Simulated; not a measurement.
CoSi:
```cif
data_Co4Si4
_chemical_formula_sum 'Co4 Si4'
_space_group_name_H-M_alt 'P 1'
_space_group_IT_number 1
_cell_length_a 4.38563
_cell_length_b 4.38563
_cell_length_c 4.38563
_cell_angle_alpha 90.000
_cell_angle_beta 90.000
_cell_angle_gamma 90.000
loop_
_space_group_symop_operation_xyz
  'x, y, z'
loop_
_atom_site_label
_atom_site_type_symbol
_atom_site_fract_x
_atom_site_fract_y
_atom_site_fract_z
_atom_site_occupancy
Co1 Co 0.85429 0.64571 0.35429 1
Co2 Co 0.64571 0.35429 0.85429 1
Co3 Co 0.35429 0.85429 0.64571 1
Co4 Co 0.14571 0.14571 0.14571 1
Si1 Si 0.15669 0.34331 0.65669 1
Si2 Si 0.34331 0.65669 0.15669 1
Si3 Si 0.65669 0.15669 0.34331 1
Si4 Si 0.84331 0.84331 0.84331 1
```

Relaxed with PBEsol.

Task: Decompose the optical modes at the zone centre into irreducible representations, and say which are infrared and Raman allowed.

Result: Point group 23: Γ_opt = 2A + 2E + 5T. Infrared: T. Raman: A, E, T.

Task: Assign frequencies (DFPT, PBEsol (plane waves, PAW)).

Result: A 200, E 218, T 234, T 256, T 323, E 326, T 367, A 374, T 437 cm⁻¹.

Space group P2_13. Symmetry was held in the PBEsol relaxation; of distortions, only those at the zone centre were tested. No spin polarisation was allowed. As this level gives no gap, phonon frequencies hold no LO–TO term and depend on the k-mesh and smearing (Fermi–Dirac, 0.1 eV here).

Potentials: the later of the program's two PAW sets.
